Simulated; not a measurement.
Input:

Input:
```yaml
crystal:
  lattice:
    - [4.7576977484, 0.0, 0.0]
    - [0.0, 4.7576977484, 0.0]
    - [0.0, 0.0, 3.2007391352]
  atoms:
    - { symbol: Sn, position: [0.5, 0.5, 0.5] }
    - { symbol: Sn, position: [0.0, 0.0, 0.0] }
    - { symbol: O, position: [0.1940568023, 0.8059431977, 0.5] }
    - { symbol: O, position: [0.8059431977, 0.1940568023, 0.5] }
    - { symbol: O, position: [0.6940568023, 0.6940568023, 0.0] }
    - { symbol: O, position: [0.3059431977, 0.3059431977, 0.0] }
kpoints:
  mp_grid: { grid: [6, 6, 9] }
hamiltonian:
  xc: r2scan
  pseudopotentials: { paw: { folder: ./paw }, kind: paw }
scf:
  occupations: { method: gaussian, width: 0.01 }
relax:
  f_tol: 0.01
  max_steps: 60
  cell: { stress_tol: 0.015 }
output: { eigenvalues: true }
```

Output (shortened):

```
Pseudopotential: Sn, paw, valence charge 14
Pseudopotential: O, paw, valence charge 6
Functional definition: r2SCAN
Crystal: 6 atoms, lattice volume = 72.451 Å³
Basis set: ecut = 500 eV, 1867 PW (Γ), exchange–correlation on 144×144×96 points (64 copies of the dense FFT grid, shifted against one another)
Bands: 32, of which v1, the nominal top of the filled ones, is band 26 counted from 1 (25 counted from 0)
Symmetry: 16 space group operations
Space group: P42/mnm (ITA 136), of the structure as read, at distance tolerance 4.2e-5 Å
k-points: 50 of 324
SCF iter   1: F=—  HF=-14352.796392 eV  |F-HF|=—  |Δ(HF+E_count)|=         —  Δρ=8.33e-2  dr2=4.00e0  dr2_τ=5.13e-1  ethr=3.10e-3  ⟨swp⟩=6.1  Hψ=7414  notcnv=0
preconditioner: auto → Resta (q_TF=auto, 2.582 Å⁻¹)
SCF iter   2: F=—  HF=-14352.423594 eV  |F-HF|=—  |Δ(HF+E_count)|=   3.73e-1  Δρ=4.08e-2  dr2=6.40e-1  dr2_τ=6.60e-2  ethr=3.10e-3  ⟨swp⟩=2.0  Hψ=3005  notcnv=0  defer=88
SCF iter   3: F=—  HF=-14352.557136 eV  |F-HF|=—  |Δ(HF+E_count)|=   1.34e-1  Δρ=1.35e-2  dr2=1.03e-1  dr2_τ=7.75e-3  ethr=1.23e-3  ⟨swp⟩=3.0  Hψ=2809  notcnv=0  defer=88
SCF iter   4: F=—  HF=-14352.566057 eV  |F-HF|=—  |Δ(HF+E_count)|=   8.92e-3  Δρ=2.49e-3  dr2=2.24e-3  dr2_τ=3.72e-4  ethr=1.99e-4  ⟨swp⟩=2.1  Hψ=2331  notcnv=0  defer=88
SCF iter   5: F=—  HF=-14352.567326 eV  |F-HF|=—  |Δ(HF+E_count)|=   1.27e-3  Δρ=6.20e-4  dr2=1.52e-4  dr2_τ=1.66e-5  ethr=4.31e-6  ⟨swp⟩=2.0  Hψ=2288  notcnv=0  defer=88
SCF iter   6: F=—  HF=-14352.567425 eV  |F-HF|=—  |Δ(HF+E_count)|=   9.89e-5  Δρ=1.10e-4  dr2=6.09e-6  dr2_τ=7.06e-7  ethr=2.92e-7  ⟨swp⟩=2.1  Hψ=2424  notcnv=0  defer=88
SCF iter   7: F=—  HF=-14352.567423 eV  |F-HF|=—  |Δ(HF+E_count)|=   1.97e-6  Δρ=9.20e-6  dr2=4.93e-8  dr2_τ=3.34e-9  ethr=1.92e-10  ⟨swp⟩=10.3  Hψ=9024  notcnv=0
SCF iter   8: F=-14352.567423 eV  HF=-14352.567423 eV  |F-HF|=3.84e-10  |Δ(HF+E_count)|=   2.82e-8  Δρ=1.62e-6  dr2=1.82e-9  dr2_τ=1.10e-10  ethr=9.49e-11  ⟨swp⟩=2.2  Hψ=5962  notcnv=0
SCF 1 converged in 8 iterations: F = -14352.567423 eV  dr2 = 1.82e-9
relax step   1: F+E_penalty+E_count = -14352.56742338 eV  Δ(F+E_penalty+E_count) = +0.000e0 eV  max|allowed force component| = 3.848e-3 eV/Å  Δτ_max = 0.0000 Å  P = +0.029 GPa  Ω = 72.451 Å³  (8 SCF iters, dr2 threshold 1.00e-7 eV, accepted)
Crystal: 6 atoms, lattice volume = 72.464 Å³
Basis set: ecut = 500 eV, 1851 PW (Γ), exchange–correlation on 144×144×96 points (64 copies of the dense FFT grid, shifted against one another)
iter 1 solved again at ethr=5.73e-9 eV; its pass at ethr=3.10e-3 eV (dr2=2.98e-6 eV) is discarded
SCF iter   1: F=—  HF=-14352.567415 eV  |F-HF|=—  |Δ(HF+E_count)|=         —  Δρ=9.82e-5  dr2=3.54e-6  dr2_τ=4.23e-5  ethr=5.73e-9  ⟨swp⟩=3.1  Hψ=8446  notcnv=0
preconditioner: auto → Resta (q_TF=auto, 2.581 Å⁻¹)
SCF iter   2: F=—  HF=-14352.567420 eV  |F-HF|=—  |Δ(HF+E_count)|=   5.10e-6  Δρ=5.53e-5  dr2=1.32e-6  dr2_τ=5.65e-8  ethr=5.73e-9  ⟨swp⟩=2.0  Hψ=2400  notcnv=0
SCF iter   3: F=—  HF=-14352.567420 eV  |F-HF|=—  |Δ(HF+E_count)|=   1.51e-8  Δρ=1.50e-5  dr2=8.14e-8  dr2_τ=1.16e-8  ethr=2.55e-9  ⟨swp⟩=2.0  Hψ=2352  notcnv=0
SCF iter   4: F=—  HF=-14352.567420 eV  |F-HF|=—  |Δ(HF+E_count)|=   1.57e-8  Δρ=5.98e-6  dr2=1.10e-8  dr2_τ=1.32e-9  ethr=1.57e-10  ⟨swp⟩=2.0  Hψ=2187  notcnv=0
SCF iter   5: F=-14352.567420 eV  HF=-14352.567420 eV  |F-HF|=1.39e-9  |Δ(HF+E_count)|=   8.21e-9  Δρ=2.79e-6  dr2=3.57e-9  dr2_τ=3.89e-10  ethr=1.25e-11  ⟨swp⟩=4.9  Hψ=5441  notcnv=0
SCF 2 converged in 5 iterations: F = -14352.567420 eV  dr2 = 3.57e-9
relax step   2: F+E_penalty+E_count = -14352.56742012 eV  Δ(F+E_penalty+E_count) = +3.255e-6 eV  max|allowed force component| = 3.810e-3 eV/Å  Δτ_max = 0.0005 Å  P = -0.001 GPa  Ω = 72.464 Å³  energy of the carried Pulay correction = -5.630e-6 eV  (5 SCF …
Crystal: 6 atoms, lattice volume = 72.462 Å³
iter 1 solved again at ethr=1.15e-9 eV; its pass at ethr=3.10e-3 eV (dr2=5.95e-7 eV) is discarded
SCF iter   1: F=—  HF=-14352.567425 eV  |F-HF|=—  |Δ(HF+E_count)|=         —  Δρ=4.54e-5  dr2=7.03e-7  dr2_τ=9.56e-6  ethr=1.15e-9  ⟨swp⟩=3.1  Hψ=8431  notcnv=0
preconditioner: auto → Resta (q_TF=auto, 2.582 Å⁻¹)
SCF iter   2: F=—  HF=-14352.567426 eV  |F-HF|=—  |Δ(HF+E_count)|=   9.60e-7  Δρ=2.56e-5  dr2=2.67e-7  dr2_τ=1.22e-8  ethr=1.15e-9  ⟨swp⟩=2.0  Hψ=2400  notcnv=0
SCF iter   3: F=—  HF=-14352.567426 eV  |F-HF|=—  |Δ(HF+E_count)|=   2.96e-9  Δρ=6.83e-6  dr2=1.47e-8  dr2_τ=2.50e-9  ethr=5.13e-10  ⟨swp⟩=2.0  Hψ=2353  notcnv=0
SCF iter   4: F=—  HF=-14352.567426 eV  |F-HF|=—  |Δ(HF+E_count)|=   3.53e-9  Δρ=3.47e-6  dr2=3.39e-9  dr2_τ=3.66e-10  ethr=5.82e-12  ⟨swp⟩=5.0  Hψ=5714  notcnv=0
SCF iter   5: F=-14352.567426 eV  HF=-14352.567426 eV  |F-HF|=2.91e-10  |Δ(HF+E_count)|=   2.02e-9  Δρ=1.00e-6  dr2=4.78e-10  dr2_τ=6.65e-11  ethr=5.82e-12  ⟨swp⟩=4.9  Hψ=5312  notcnv=0
SCF 3 converged in 5 iterations: F = -14352.567426 eV  dr2 = 4.78e-10
relax step   3: F+E_penalty+E_count = -14352.56742591 eV  Δ(F+E_penalty+E_count) = -5.788e-6 eV  max|allowed force component| = 2.234e-4 eV/Å  Δτ_max = 0.0003 Å  P = +0.002 GPa  Ω = 72.462 Å³  energy of the carried Pulay correction = -4.983e-6 eV  (5 SCF …
Crystal: 6 atoms, lattice volume = 72.462 Å³
iter 1 solved again at ethr=3.70e-8 eV; its pass at ethr=3.10e-3 eV (dr2=1.93e-5 eV) is discarded
SCF iter   1: F=—  HF=-14352.567430 eV  |F-HF|=—  |Δ(HF+E_count)|=         —  Δρ=1.43e-6  dr2=7.58e-10  dr2_τ=3.14e-10  ethr=3.70e-8  ⟨swp⟩=4.0  Hψ=12442  notcnv=0
preconditioner: auto → Resta (q_TF=auto, 2.582 Å⁻¹)
SCF iter   2: F=—  HF=-14352.567429 eV  |F-HF|=—  |Δ(HF+E_count)|=   1.67e-6  Δρ=5.09e-7  dr2=9.72e-11  dr2_τ=5.45e-11  ethr=1.46e-12  ⟨swp⟩=4.0  Hψ=4188  notcnv=0
SCF iter   3: F=—  HF=-14352.567429 eV  |F-HF|=—  |Δ(HF+E_count)|=  3.09e-11  Δρ=3.10e-7  dr2=3.59e-11  dr2_τ=7.97e-12  ethr=1.00e-12  ⟨swp⟩=1.0  Hψ=1600  notcnv=0
SCF iter   4: F=-14352.567429 eV  HF=-14352.567429 eV  |F-HF|=7.28e-12  |Δ(HF+E_count)|=  2.91e-11  Δρ=1.06e-7  dr2=2.19e-12  dr2_τ=1.16e-12  ethr=1.00e-12  ⟨swp⟩=5.7  Hψ=7944  notcnv=0
SCF 4 converged in 4 iterations: F = -14352.567429 eV  dr2 = 2.19e-12
relax step   4: F+E_penalty+E_count = -14352.56742871 eV  Δ(F+E_penalty+E_count) = -2.804e-6 eV  max|allowed force component| = 2.200e-4 eV/Å  Δτ_max = 0.0000 Å  P = +0.002 GPa  Ω = 72.462 Å³  stress off target by 3.00e-3 GPa  SCF on the basis re-selected at …
basis re-selected at this cell: Δ(F+E_penalty+E_count) = -2.804e-6 eV, ΔP =  0.000 GPa vs the last step
the relaxation is at rest under the 16 symmetry operations that the run kept from its start: a minimum is not shown …
SCF converged after 4 iterations
Stability not checked: this state was not tested for a lower state beside it, because too few of the mixer's solves of this state at the end of the SCF gave a …
Free energy (F): -14352.567429 eV
Harris-Foulkes:  -14352.567429 eV  (|F-HF|=7.28e-12)
Internal energy: -14352.567429 eV  (E = F + TS)
E sigma→0 (E₀):  -14352.567429 eV
Fermi energy:    9.828518 eV
--- Per-component energies (eV) ---
  E_band       = -161.359462
  E_kinetic    = 1021.260784
  E_local      = -3188.301908  (includes V_loc(G=0)·N_el)
  E_nonlocal   = 497.902619
  E_hartree    = 1455.024705
  E_xc         = -512.831483
  E_vxc        = -575.781747  (∫ρ·V_xc dr)
  E_paw        = -9460.286127  (= ΣΔE_a)
  E_vpaw       = -862.588875  (= ΣTr[D̂ρ^β])
  E_aug_tail   = 0.001236  (compensation charges beyond the density's cutoff)
  E_vtau       = 36.098990  (kinetic-family band-sum trace: ∫τ·v_τ [+ j·A + Jᵃ·Aᵃ] dr)
  E_ewald      = -4166.680132
  E_core_change = 1.342878  (= ΣΔE_core)
  E_smearing   =  0.000000  (= −TS)
  E_closure    = 0.000000  (closes the sum)
  Σ components = -14352.567429   (vs F -14352.567429, Δ=0.00e0)
  [band-id]    e_kinetic+e_local+e_nonlocal+2·e_hartree+e_vxc+e_vpaw+e_augmentation_tail+e_vtau = -161.359492   (vs E_band -161.359462, Δ=-2.95e-5)
--- Forces (eV/Å), atoms counted from 1 ---
  atom   1  Sn     0.00000000     0.00000000     0.00000000
  atom   2  Sn     0.00000000     0.00000000     0.00000000
  atom   3  O     -0.00021997     0.00021997     0.00000000
  atom   4  O      0.00021997    -0.00021997     0.00000000
  atom   5  O     -0.00021997    -0.00021997     0.00000000
  atom   6  O      0.00021997     0.00021997     0.00000000
  max |Σ_I F_I| component: 0.00e0 eV/Å
--- Stress (GPa, compression-positive) ---
        0.002998       0.000000       0.000000
        0.000000       0.002998       0.000000
        0.000000       0.000000       0.000410
  P = ⅓ Tr σ = 0.0021 GPa (0.021 kbar)
--- Band table (eV; the first three rows and the last of 50) ---
  k-point 0: bands = ["-12.7994", "-11.9077", "-11.6101", "-11.5904", "-11.5904", "-11.5400", "-11.4674", "-11.3824", "-11.3484", "-11.3484", "-10.7497", "-9.0904", "-9.0904", "-7.1101", "0.8901", "4.9146", "4.9146", "5.0364", "5.8122", "6.9749", "7.0671", …
  k-point 1: bands = ["-12.7383", "-11.8243", "-11.7401", "-11.7401", "-11.5884", "-11.5565", "-11.4626", "-11.3827", "-11.3655", "-11.3655", "-10.6959", "-8.8651", "-8.8651", "-7.2103", "0.8916", "4.9341", "5.0292", "5.0292", "5.8939", "6.1696", "6.9966", …
  k-point 2: bands = ["-12.5716", "-12.0526", "-12.0526", "-11.6642", "-11.5746", "-11.5296", "-11.4494", "-11.3975", "-11.3975", "-11.3844", "-10.4989", "-8.3639", "-8.3639", "-7.5174", "0.9272", "4.7676", "4.7841", "5.3261", "5.3261", "6.1338", "6.3762", …
  k-point 49: bands = ["-12.5089", "-12.5089", "-12.0231", "-12.0231", "-11.4537", "-11.4537", "-11.4001", "-11.4001", "-11.3698", "-11.3698", "-8.9083", "-8.9083", "-7.6098", "-7.6098", "1.1476", "1.1476", "4.0398", "4.0398", "6.3749", "6.3749", "6.5871", …
--- Relaxed structure (3 steps of the walk, 3 accepted, 1 SCFs on fresh bases) ---
  F+E_penalty+E_count = -14352.56742871 eV   max|allowed force component| = 2.200e-4 eV/Å   (the final SCF, on the basis selected at the relaxed cell)
  cell:  # Å, volume = 72.4617 Å³
    - [4.758492053171167, 0.0, 0.0]
    - [0.0, 4.758492053171167, 0.0]
    - [0.0, 0.0, 3.200147796450123]
  atoms:
    - { symbol: Sn, position: [0.5, 0.5, 0.5] }
    - { symbol: Sn, position: [0.0, 0.0, 0.0] }
    - { symbol: O, position: [0.19409749468520796, 0.805902505314792, 0.5] }
    - { symbol: O, position: [0.805902505314792, 0.19409749468520796, 0.5] }
    - { symbol: O, position: [0.694097494685208, 0.694097494685208, 0.0] }
    - { symbol: O, position: [0.305902505314792, 0.305902505314792, 0.0] }
```

Cost: about 40 core-seconds (a rough figure) on shared cores.

Space group P4_2/mnm (rutile). The cell was relaxed with r²SCAN under the symmetry of its start. Spin–orbit coupling is left out wherever it is not named.

Potentials: the earlier of the program's two PAW sets. The files were generated under PBE; for other functionals the program regenerates the frozen cores, and for LDA and PBEsol the local potential too.

The program is a plane-wave DFT code.
